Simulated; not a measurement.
Given:

hypothetical SnSe2 (2H-MoS2 type, space group P6_3/mmc)

```
SnSe2
1.0
    3.83345     0.00000     0.00000
   -1.91673     3.31987     0.00000
    0.00000     0.00000    11.50657
Sn Se
2 4
Direct
  0.33333   0.66667   0.25000
  0.66667   0.33333   0.75000
  0.33333   0.66667   0.59895
  0.66667   0.33333   0.09895
  0.66667   0.33333   0.40105
  0.33333   0.66667   0.90105
```

E(V) scan at fixed shape, V₀ the volume above. The atoms relax within the cell's symmetry.

Method: PBE-D3(BJ) (plane waves to 420 eV, PAW, scalar-relativistic). k mesh 14×14×4 (Γ-centred), Fermi-Dirac smearing 0.05 eV. E stands for the smeared free energy. Stress and pressure are positive under compression. With the shape held, the modulus is that of even scaling; a crystal free to change shape is softer. SnSe2 was placed on the 2H-MoS2 prototype; in this space group it isn't among the measured cells at hand, so it is a hypothetical phase, unless it forms under other conditions; the measured ambient cells at hand have space group No. 164. SnSe2 was relaxed with its symmetry unable to fall. ΔE is measured from the relaxed starting cell.

The scan covers V/V₀ from 0.940 to 1.060 in 9 points.

Question: What pressure does the cell carry at V/V₀ = 0.940?

Answer: 4.0 GPa.

Question: What is ΔE at V/V₀ = 1.060?

Answer: 13 meV/atom.

Question: What is ΔE at V/V₀ = 0.940?

Answer: 17 meV/atom.

(A scan under strain: stresses follow from slopes of the energy per volume, elastic moduli from its curvatures.)
